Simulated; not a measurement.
Input file for the program:

Input:
```yaml
crystal:
  lattice:
    - [1.3595806369, 0.7849542467, 4.2504381207]
    - [-1.3595806369, 0.7849542467, 4.2504381207]
    - [0.0, -1.5699084934, 4.2504381207]
  atoms:
    - { symbol: Cu, position: [0.0, 0.0, 0.0] }
    - { symbol: Pt, position: [0.5, 0.5, 0.5] }
kpoints:
  mp_grid: { grid: [17, 17, 17] }
hamiltonian:
  xc: r2scan
  pseudopotentials: { kind: paw }
scf:
  occupations: { method: gaussian, width: 0.1 }
relax:
  f_tol: 0.01
  max_steps: 60
  cell: { stress_tol: 0.015 }
output: { eigenvalues: true }
```

Output (shortened):

```
basis.fft_grid_basis auto: the FFT boxes are laid along the combinations [[1, 0, -1], [0, 1, -1], [0, 0, 1]] of the cell's own vectors, 2.719, 2.719 and 4.531 …
Pseudopotential: Cu, paw, valence charge 19
Pseudopotential: Pt, paw, valence charge 18
Functional definition: r2SCAN
Crystal: 2 atoms, lattice volume = 27.217 Å³
Basis set: ecut = 500 eV, 675 PW (Γ), FFT grids on a1−a3, a2−a3, a3, exchange–correlation on 80×80×144 points (64 copies of the dense FFT grid, shifted against one another)
Bands: 23, of which v1, the nominal top of the filled ones, is band 19 counted from 1 (18 counted from 0)
Symmetry: 12 space group operations
Space group: R-3m (ITA 166), of the structure as read, at distance tolerance 3.0e-5 Å
k-points: 489 of 4913
SCF iter   1: F=—  HF=-19168.430044 eV  |F-HF|=—  |Δ(HF+E_count)|=         —  Δρ=3.72e-2  dr2=2.20e-1  dr2_τ=1.32e-2  ethr=1.77e-3  ⟨swp⟩=5.1  Hψ=43724  notcnv=0
preconditioner: auto → Kerker (q_TF=auto, 2.872 Å⁻¹)
SCF iter   2: F=—  HF=-19168.424615 eV  |F-HF|=—  |Δ(HF+E_count)|=   5.43e-3  Δρ=1.92e-2  dr2=6.53e-2  dr2_τ=3.02e-3  ethr=5.95e-4  ⟨swp⟩=2.0  Hψ=20808  notcnv=0  defer=182
SCF iter   3: F=—  HF=-19168.406193 eV  |F-HF|=—  |Δ(HF+E_count)|=   1.84e-2  Δρ=1.14e-2  dr2=2.40e-2  dr2_τ=6.97e-4  ethr=1.76e-4  ⟨swp⟩=2.1  Hψ=18578  notcnv=0  defer=182
SCF iter   4: F=—  HF=-19168.402457 eV  |F-HF|=—  |Δ(HF+E_count)|=   3.74e-3  Δρ=2.97e-3  dr2=1.95e-3  dr2_τ=6.43e-5  ethr=6.49e-5  ⟨swp⟩=1.0  Hψ=15165  notcnv=0  defer=177
SCF iter   5: F=—  HF=-19168.402373 eV  |F-HF|=—  |Δ(HF+E_count)|=   8.41e-5  Δρ=1.37e-3  dr2=2.70e-4  dr2_τ=8.04e-6  ethr=5.27e-6  ⟨swp⟩=2.2  Hψ=14605  notcnv=0  defer=177
SCF iter   6: F=—  HF=-19168.402602 eV  |F-HF|=—  |Δ(HF+E_count)|=   2.29e-4  Δρ=3.38e-4  dr2=2.57e-5  dr2_τ=1.44e-6  ethr=7.29e-7  ⟨swp⟩=2.0  Hψ=15967  notcnv=0  defer=177
SCF iter   7: F=—  HF=-19168.402618 eV  |F-HF|=—  |Δ(HF+E_count)|=   1.58e-5  Δρ=1.33e-4  dr2=4.40e-6  dr2_τ=7.25e-8  ethr=6.94e-8  ⟨swp⟩=2.0  Hψ=16476  notcnv=0  defer=177
SCF iter   8: F=—  HF=-19168.402622 eV  |F-HF|=—  |Δ(HF+E_count)|=   4.14e-6  Δρ=2.43e-5  dr2=1.48e-7  dr2_τ=5.62e-9  ethr=1.19e-8  ⟨swp⟩=2.0  Hψ=16383  notcnv=0  defer=177
SCF iter   9: F=-19168.402622 eV  HF=-19168.402622 eV  |F-HF|=4.54e-9  |Δ(HF+E_count)|=   2.89e-7  Δρ=5.70e-6  dr2=9.26e-9  dr2_τ=2.82e-10  ethr=2.70e-10  ⟨swp⟩=6.3  Hψ=47096  notcnv=0
SCF 1 converged in 9 iterations: F = -19168.402622 eV  dr2 = 9.26e-9
relax step   1: F+E_penalty+E_count = -19168.40262238 eV  Δ(F+E_penalty+E_count) = +0.000e0 eV  max|allowed force component| = 0.0 eV/Å  Δτ_max = 0.0000 Å  P = -0.056 GPa  Ω = 27.217 Å³  (9 SCF iters, dr2 threshold 1.00e-7 eV, accepted)
Crystal: 2 atoms, lattice volume = 27.192 Å³
iter 1 solved again at ethr=2.13e-7 eV; its pass at ethr=3.10e-3 eV (dr2=7.87e-5 eV) is discarded
SCF iter   1: F=—  HF=-19168.402358 eV  |F-HF|=—  |Δ(HF+E_count)|=         —  Δρ=5.09e-4  dr2=4.99e-5  dr2_τ=7.43e-4  ethr=2.13e-7  ⟨swp⟩=3.4  Hψ=61032  notcnv=0
preconditioner: auto → Kerker (q_TF=auto, 2.872 Å⁻¹)
SCF iter   2: F=—  HF=-19168.403003 eV  |F-HF|=—  |Δ(HF+E_count)|=   6.45e-4  Δρ=2.33e-4  dr2=8.18e-6  dr2_τ=1.37e-6  ethr=1.35e-7  ⟨swp⟩=2.0  Hψ=20338  notcnv=0
SCF iter   3: F=—  HF=-19168.403004 eV  |F-HF|=—  |Δ(HF+E_count)|=   1.56e-6  Δρ=1.23e-4  dr2=2.35e-6  dr2_τ=1.63e-7  ethr=2.21e-8  ⟨swp⟩=2.6  Hψ=16215  notcnv=0
SCF iter   4: F=—  HF=-19168.403005 eV  |F-HF|=—  |Δ(HF+E_count)|=   6.02e-7  Δρ=1.30e-4  dr2=4.07e-6  dr2_τ=7.97e-8  ethr=6.36e-9  ⟨swp⟩=2.0  Hψ=20318  notcnv=0
SCF iter   5: F=—  HF=-19168.403004 eV  |F-HF|=—  |Δ(HF+E_count)|=   6.05e-7  Δρ=3.06e-5  dr2=2.18e-7  dr2_τ=5.54e-9  ethr=6.36e-9  ⟨swp⟩=2.1  Hψ=15141  notcnv=0
SCF iter   6: F=-19168.403004 eV  HF=-19168.403004 eV  |F-HF|=2.02e-8  |Δ(HF+E_count)|=   3.10e-8  Δρ=1.20e-5  dr2=3.94e-8  dr2_τ=1.54e-9  ethr=5.41e-10  ⟨swp⟩=4.0  Hψ=37084  notcnv=0
SCF 2 converged in 6 iterations: F = -19168.403004 eV  dr2 = 3.94e-8
relax step   2: F+E_penalty+E_count = -19168.40300447 eV  Δ(F+E_penalty+E_count) = -3.821e-4 eV  max|allowed force component| = 0.0 eV/Å  Δτ_max = 0.0000 Å  P = +0.173 GPa  Ω = 27.192 Å³  energy of the carried Pulay correction = +1.996e-5 eV  (6 SCF iters, …
Crystal: 2 atoms, lattice volume = 27.245 Å³
iter 1 solved again at ethr=1.42e-7 eV; its pass at ethr=3.10e-3 eV (dr2=5.26e-5 eV) is discarded
SCF iter   1: F=—  HF=-19168.402715 eV  |F-HF|=—  |Δ(HF+E_count)|=         —  Δρ=4.92e-4  dr2=5.88e-5  dr2_τ=2.78e-4  ethr=1.42e-7  ⟨swp⟩=2.7  Hψ=54347  notcnv=0
preconditioner: auto → Kerker (q_TF=auto, 2.871 Å⁻¹)
SCF iter   2: F=—  HF=-19168.402987 eV  |F-HF|=—  |Δ(HF+E_count)|=   2.72e-4  Δρ=2.52e-4  dr2=8.99e-6  dr2_τ=2.02e-6  ethr=1.42e-7  ⟨swp⟩=2.0  Hψ=19470  notcnv=0
SCF iter   3: F=—  HF=-19168.402986 eV  |F-HF|=—  |Δ(HF+E_count)|=   1.26e-6  Δρ=1.34e-4  dr2=2.66e-6  dr2_τ=3.89e-7  ethr=2.43e-8  ⟨swp⟩=2.0  Hψ=18412  notcnv=0
SCF iter   4: F=—  HF=-19168.402986 eV  |F-HF|=—  |Δ(HF+E_count)|=   1.16e-7  Δρ=5.68e-5  dr2=4.01e-7  dr2_τ=4.66e-8  ethr=7.20e-9  ⟨swp⟩=2.1  Hψ=13044  notcnv=0
SCF iter   5: F=—  HF=-19168.402986 eV  |F-HF|=—  |Δ(HF+E_count)|=   2.07e-7  Δρ=2.40e-5  dr2=2.17e-7  dr2_τ=4.11e-9  ethr=5.41e-10  ⟨swp⟩=4.9  Hψ=44837  notcnv=0
SCF iter   6: F=-19168.402986 eV  HF=-19168.402986 eV  |F-HF|=4.13e-9  |Δ(HF+E_count)|=   5.12e-9  Δρ=5.80e-6  dr2=1.19e-8  dr2_τ=2.62e-10  ethr=5.41e-10  ⟨swp⟩=4.4  Hψ=38829  notcnv=0
SCF 3 converged in 6 iterations: F = -19168.402986 eV  dr2 = 1.19e-8
relax step   3: F+E_penalty+E_count = -19168.40298609 eV  Δ(F+E_penalty+E_count) = +1.838e-5 eV  max|allowed force component| = 0.0 eV/Å  Δτ_max = 0.0000 Å  P = -0.235 GPa  Ω = 27.245 Å³  energy of the carried Pulay correction = -7.455e-6 eV  (6 SCF iters, …
Crystal: 2 atoms, lattice volume = 27.214 Å³
iter 1 solved again at ethr=4.75e-8 eV; its pass at ethr=3.10e-3 eV (dr2=1.76e-5 eV) is discarded
SCF iter   1: F=—  HF=-19168.402963 eV  |F-HF|=—  |Δ(HF+E_count)|=         —  Δρ=2.62e-4  dr2=1.91e-5  dr2_τ=5.99e-5  ethr=4.75e-8  ⟨swp⟩=2.1  Hψ=53029  notcnv=0
preconditioner: auto → Kerker (q_TF=auto, 2.872 Å⁻¹)
SCF iter   2: F=—  HF=-19168.403027 eV  |F-HF|=—  |Δ(HF+E_count)|=   6.34e-5  Δρ=1.43e-4  dr2=3.23e-6  dr2_τ=6.47e-7  ethr=4.75e-8  ⟨swp⟩=2.2  Hψ=18786  notcnv=0
SCF iter   3: F=—  HF=-19168.403026 eV  |F-HF|=—  |Δ(HF+E_count)|=   3.68e-7  Δρ=6.47e-5  dr2=6.86e-7  dr2_τ=1.27e-7  ethr=8.73e-9  ⟨swp⟩=2.0  Hψ=15654  notcnv=0
SCF iter   4: F=-19168.403026 eV  HF=-19168.403026 eV  |F-HF|=1.78e-8  |Δ(HF+E_count)|=   4.03e-8  Δρ=2.64e-5  dr2=1.65e-7  dr2_τ=1.18e-8  ethr=5.41e-10  ⟨swp⟩=4.8  Hψ=43287  notcnv=0
SCF 4 converged in 4 iterations: F = -19168.403026 eV  dr2 = 1.65e-7
relax step   4: F+E_penalty+E_count = -19168.40302611 eV  Δ(F+E_penalty+E_count) = -4.003e-5 eV  max|allowed force component| = 0.0 eV/Å  Δτ_max = 0.0000 Å  P = +0.002 GPa  Ω = 27.214 Å³  energy of the carried Pulay correction = +9.020e-6 eV  (4 SCF iters, …
Crystal: 2 atoms, lattice volume = 27.214 Å³
iter 1 solved again at ethr=1.09e-8 eV; its pass at ethr=3.10e-3 eV (dr2=4.03e-6 eV) is discarded
SCF iter   1: F=—  HF=-19168.403020 eV  |F-HF|=—  |Δ(HF+E_count)|=         —  Δρ=2.83e-5  dr2=1.61e-7  dr2_τ=4.08e-8  ethr=1.09e-8  ⟨swp⟩=3.7  Hψ=78391  notcnv=0
preconditioner: auto → Kerker (q_TF=auto, 2.872 Å⁻¹)
SCF iter   2: F=—  HF=-19168.403018 eV  |F-HF|=—  |Δ(HF+E_count)|=   1.71e-6  Δρ=1.74e-5  dr2=1.08e-7  dr2_τ=5.43e-9  ethr=4.35e-10  ⟨swp⟩=1.7  Hψ=14061  notcnv=0
SCF iter   3: F=—  HF=-19168.403018 eV  |F-HF|=—  |Δ(HF+E_count)|=   1.33e-8  Δρ=1.08e-5  dr2=2.30e-8  dr2_τ=2.61e-9  ethr=2.92e-10  ⟨swp⟩=2.0  Hψ=14534  notcnv=0
SCF iter   4: F=—  HF=-19168.403018 eV  |F-HF|=—  |Δ(HF+E_count)|=   3.04e-9  Δρ=1.38e-5  dr2=4.31e-8  dr2_τ=3.90e-10  ethr=6.22e-11  ⟨swp⟩=2.0  Hψ=20326  notcnv=0
SCF iter   5: F=—  HF=-19168.403018 eV  |F-HF|=—  |Δ(HF+E_count)|=   6.61e-9  Δρ=3.97e-6  dr2=5.93e-9  dr2_τ=1.04e-10  ethr=6.22e-11  ⟨swp⟩=2.1  Hψ=13528  notcnv=0
SCF iter   6: F=—  HF=-19168.403018 eV  |F-HF|=—  |Δ(HF+E_count)|=  5.24e-10  Δρ=1.28e-6  dr2=4.18e-10  dr2_τ=3.10e-11  ethr=1.60e-11  ⟨swp⟩=2.1  Hψ=13639  notcnv=0
SCF iter   7: F=—  HF=-19168.403018 eV  |F-HF|=—  |Δ(HF+E_count)|=  5.82e-11  Δρ=4.31e-7  dr2=7.10e-11  dr2_τ=1.88e-12  ethr=1.13e-12  ⟨swp⟩=2.6  Hψ=17028  notcnv=0
SCF iter   8: F=—  HF=-19168.403018 eV  |F-HF|=—  |Δ(HF+E_count)|=  7.28e-12  Δρ=1.55e-7  dr2=5.39e-12  dr2_τ=3.15e-13  ethr=1.00e-12  ⟨swp⟩=1.0  Hψ=11247  notcnv=0
SCF iter   9: F=-19168.403018 eV  HF=-19168.403018 eV  |F-HF|=1.82e-11  |Δ(HF+E_count)|=  1.82e-11  Δρ=3.03e-8  dr2=2.01e-13  dr2_τ=7.42e-15  ethr=1.00e-12  ⟨swp⟩=5.0  Hψ=45505  notcnv=0
SCF 5 converged in 9 iterations: F = -19168.403018 eV  dr2 = 2.01e-13
relax step   5: F+E_penalty+E_count = -19168.40301828 eV  Δ(F+E_penalty+E_count) = +7.834e-6 eV  max|allowed force component| = 0.0 eV/Å  Δτ_max = 0.0000 Å  P = +0.003 GPa  Ω = 27.214 Å³  stress off target by 2.97e-3 GPa  SCF on the basis re-selected at this …
basis re-selected at this cell: Δ(F+E_penalty+E_count) = +7.834e-6 eV, ΔP = +0.001 GPa vs the last step
the relaxation is at rest under the 12 symmetry operations that the run kept from its start: a minimum is not shown …
SCF converged after 9 iterations
Free energy (F): -19168.403018 eV
Harris-Foulkes:  -19168.403018 eV  (|F-HF|=1.82e-11)
Internal energy: -19168.400283 eV  (E = F + TS)
E sigma→0 (E₀):  -19168.401651 eV
Entropy (-TS):   -0.002735 eV (-1.368 meV/atom)
Fermi energy:    19.834140 eV
--- Per-component energies (eV) ---
  E_band       = -521.173044
  E_kinetic    = 938.589182
  E_local      = -5665.049674  (includes V_loc(G=0)·N_el)
  E_nonlocal   = 601.636167
  E_hartree    = 2415.981839
  E_xc         = -333.960326
  E_vxc        = -462.082800  (∫ρ·V_xc dr)
  E_paw        = -11162.139679  (= ΣΔE_a)
  E_vpaw       = -796.654514  (= ΣTr[D̂ρ^β])
  E_aug_tail   = 0.000305  (compensation charges beyond the density's cutoff)
  E_vtau       = 30.424642  (kinetic-family band-sum trace: ∫τ·v_τ [+ j·A + Jᵃ·Aᵃ] dr)
  E_ewald      = -5962.925494
  E_core_change = -0.532602  (= ΣΔE_core)
  E_smearing   = -0.002735  (= −TS)
  E_closure    = 0.000000  (closes the sum)
  Σ components = -19168.403018   (vs F -19168.403018, Δ=0.00e0)
  [band-id]    e_kinetic+e_local+e_nonlocal+2·e_hartree+e_vxc+e_vpaw+e_augmentation_tail+e_vtau = -521.173016   (vs E_band -521.173044, Δ=2.88e-5)
--- Forces (eV/Å), atoms counted from 1 ---
  atom   1  Cu     0.00000000     0.00000000     0.00000000
  atom   2  Pt     0.00000000     0.00000000     0.00000000
  max |Σ_I F_I| component: 0.0 eV/Å
--- Stress (GPa, compression-positive) ---
        0.002973       0.000000       0.000000
        0.000000       0.002973       0.000000
        0.000000       0.000000       0.001584
  P = ⅓ Tr σ = 0.0025 GPa (0.025 kbar)
--- Band table (eV; the first three rows and the last of 489) ---
  k-point 0: bands = ["-96.0760", "-80.6588", "-51.9328", "-51.8840", "-51.8840", "-34.1423", "-34.1110", "-34.1110", "9.8379", "13.3558", "15.9727", "15.9727", "16.9666", "16.9666", "17.1340", "17.9972", "17.9972", "19.3887", "19.3887", "19.7597", "25.8997", …
  k-point 1: bands = ["-96.0759", "-80.6576", "-51.9326", "-51.8854", "-51.8844", "-34.1401", "-34.1281", "-34.1152", "9.9717", "13.4481", "15.8998", "16.0667", "16.9024", "16.9899", "17.1565", "17.9605", "18.0094", "18.6143", "19.3523", "20.6421", "25.9338", …
  k-point 2: bands = ["-96.0755", "-80.6542", "-51.9321", "-51.8893", "-51.8854", "-34.1767", "-34.1339", "-34.1270", "10.3620", "13.7107", "15.7091", "16.3354", "16.6815", "17.0591", "17.2193", "17.8098", "17.9302", "18.0520", "19.2480", "21.7166", …
  k-point 488: bands = ["-96.0759", "-80.6576", "-51.9322", "-51.8854", "-51.8843", "-34.1428", "-34.1281", "-34.1153", "11.2734", "13.3982", "15.7733", "16.0845", "16.3096", "16.9732", "17.3510", "17.3868", "17.8463", "17.8888", "18.6724", "18.7867", …
--- Relaxed structure (4 steps of the walk, 4 accepted, 1 SCFs on fresh bases) ---
  F+E_penalty+E_count = -19168.40301828 eV   max|allowed force component| = 0.0 eV/Å   (the final SCF, on the basis selected at the relaxed cell)
  cell:  # Å, volume = 27.2145 Å³
    - [1.3569005930653466, 0.7834069226698407, 4.26690843595262]
    - [-1.3569005930653466, 0.7834069226698407, 4.26690843595262]
    - [0.0, -1.5668138453396814, 4.26690843595262]
  atoms:
    - { symbol: Cu, position: [0.0, 0.0, 0.0] }
    - { symbol: Pt, position: [0.5, 0.5, 0.5] }
```

Cost: very roughly 4 core-minutes on shared cores.

The first step of the workflow began from a Materials Project structure, measured or hypothetical; the Crystallography Open Database copy checked does not list it. Layers of Cu and Pt alternate along the threefold axis of a face-centred cubic lattice that is slightly compressed along that axis: this is the well-known ordered structure of CuPt. The cell was relaxed with r²SCAN under the symmetry of its start; its stability against distortions is not shown here. No spin polarisation was allowed. Spin–orbit coupling is left out wherever it is not named.

Potentials: the later of the program's two PAW sets.

The program is a plane-wave DFT code.
